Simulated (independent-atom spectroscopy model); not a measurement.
## X-ray reflectivity of ZnO / Si

Model calculation of the specular X-ray reflectivity by Parratt recursion with Névot-Croce roughness and Henke factors; no beam divergence or background; θ is the grazing angle of incidence, not 2θ. Photon energy 10000 eV; layers from the top.

```tsv
layer	density (g/cm³)	thickness (nm)	roughness of its top (nm)
ZnO	5.52	3	0.1
Si	2.33	substrate	0.16
```

```tsv
θ (°)	log₁₀ R
0.1	-0.04
0.15	-0.07
0.2	-0.64
0.25	-1.04
0.3	-1.29
0.35	-1.49
0.4	-1.66
0.45	-1.82
0.5	-1.96
0.55	-2.11
0.6	-2.25
0.65	-2.39
0.7	-2.54
0.75	-2.69
0.8	-2.85
0.85	-3.01
0.9	-3.19
0.95	-3.38
1	-3.59
1.05	-3.81
1.1	-4.05
1.15	-4.28
1.2	-4.46
1.25	-4.54
1.3	-4.51
1.35	-4.43
1.4	-4.35
1.45	-4.28
1.5	-4.23
1.55	-4.20
1.6	-4.19
1.65	-4.20
1.7	-4.21
1.75	-4.24
1.8	-4.29
1.85	-4.34
1.9	-4.41
1.95	-4.49
2	-4.59
2.05	-4.70
2.1	-4.82
2.15	-4.96
2.2	-5.12
2.25	-5.29
2.3	-5.46
2.35	-5.60
2.4	-5.68
2.45	-5.67
2.5	-5.60
2.55	-5.51
2.6	-5.43
2.65	-5.36
2.7	-5.30
2.75	-5.27
2.8	-5.24
2.85	-5.24
2.9	-5.24
2.95	-5.26
3	-5.30
3.05	-5.34
```

The reflectivity stays below one half from 0.2° on. Away from its ends the grid shows 2 minima deeper than 0.02 in log₁₀ R, and log₁₀ R is -5.3 at 3.05°.
